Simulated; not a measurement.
An input:

Input:
```yaml
crystal:
  lattice:
    - [-2.0814244355, 2.0814244355, 6.1975573483]
    - [2.0814244355, -2.0814244355, 6.1975573483]
    - [2.0814244355, 2.0814244355, -6.1975573483]
  atoms:
    - { symbol: Ba, position: [0.0, 0.0, 0.0] }
    - { symbol: As, position: [0.6509798216, 0.6509798216, 0.0] }
    - { symbol: As, position: [0.3490201784, 0.3490201784, 0.0] }
    - { symbol: Ru, position: [0.75, 0.25, 0.5] }
    - { symbol: Ru, position: [0.25, 0.75, 0.5] }
kpoints:
  mp_grid: { grid: [14, 14, 14] }
  band_path:
    path:
      - [[0.0, 0.0, 0.0], [0.0, 0.0, 0.5], [0.25, 0.25, 0.25], [0.0, 0.5, 0.0], [0.0, 0.0, 0.0], [0.5, 0.5, -0.5], [0.2781981228, 0.7218018772, -0.2781981228]]  # Γ-X-P-N-Γ-M-S
      - [[-0.2781981228, 0.2781981228, 0.2781981228], [0.0, 0.0, 0.0]]  # S_0-Γ
      - [[0.0, 0.0, 0.5], [-0.0563962457, 0.0563962457, 0.5]]  # X-R
      - [[0.5, 0.5, -0.0563962457], [0.5, 0.5, -0.5]]  # G-M
    npoints: 12
hamiltonian:
  xc: r2scan
  pseudopotentials: { kind: paw }
scf:
  n_extra_bands: 10
  convergence: { dr2_threshold: 0.0000000001 }
  occupations: { method: gaussian, width: 0.05 }
checkpoint: { write: metal.run }
output:
  forces: true
  stress: true
  eigenvalues: true
  cutoff_correction: 700 eV
  dos:
    e_range: [-15.0, 12.0]
    de: 0.05
    nscf_kmesh: { grid: [21, 21, 21] }
    projected: { site_lists: { cell: [As, Ba, Ru] } }
```

Problem. How many symmetry operations and irreducible k-points will the run report?

Solution. 16 operations, 244 of 2744 k-points.

Problem. With a cutoff of 500 eV, how many plane waves at Γ?

Solution. 2751.

It took very roughly 11 core-minutes on shared server cores.

Space group I4/mmm. The first step of the workflow began from a Materials Project structure, measured or hypothetical; the Crystallography Open Database copy checked does not list it. Its standing as an ambient phase is unchecked. The cell was relaxed with r²SCAN under the symmetry of its start; its stability against distortions is not shown here. No spin polarisation was allowed. Scalar-relativistic: spin–orbit coupling is off unless named, which matters more the heavier the elements.

Potentials: the later of the program's two PAW sets.

The program is a plane-wave DFT code.
